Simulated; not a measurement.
Given:

Starting cell, hypothetical Ga (space group Fmmm):

```
Ga
1.0
    0.00000     2.51581     5.18369
    1.39369     0.00000     5.18369
    1.39369     2.51581     0.00000
Ga
2
Direct
  0.87110   0.87110   0.12890
  0.12890   0.12890   0.87110
```

In this cell atom 1 (Ga, nearest neighbour Ga at 2.673 Å; its periodic images, 2.8 Å or more away, move with it) is moved by s along Cartesian z, unit vector (0.000, 0.000, 1.000); all other atoms and the cell stay fixed.

The numbers are results of PBE-D3(BJ) (plane waves to 420 eV, PAW, scalar-relativistic), not measurements. k mesh 16×16×16 (Γ-centred), Fermi-Dirac smearing 0.05 eV. Energies are smeared free energies. With partly filled bands, energies and forces of such displacements shift with the k mesh and the smearing. Ga was placed on the black-P prototype; in this space group it isn't among the measured cells at hand, so it is a hypothetical phase, unless it forms under other conditions. Ga was relaxed with its symmetry unable to fall. The relaxation of Ga began in Cmce and ended in this group. The zero of ΔE is the undisplaced structure.

The scan covers s from -0.530 to 0.530 Å in 11 points.

Q: Is this a single well or a double well?

A: A single well with its minimum at or next to zero displacement.

Q: Is the energy the same for displacements of ±0.530 Å, and if not, which side lies higher?

A: Not even: the positive side lies higher at ±0.530 Å. With its periodic images moving along, the atom's site symmetry in this cell is mm2.

Q: What is the energy change at s = 0.530 Å?

A: 941 meV/cell.

Q: What is the force constant k = d²E/ds² of this move at s = 0?

A: 4.53 eV/Å².

Q: With two atoms in the cell this is the zone-centre optical mode. What wavenumber follows?

A: 188 cm⁻¹.

(A displaced cell: forces are minus the slopes of the energy, force constants its curvatures, and phonons follow from these.)
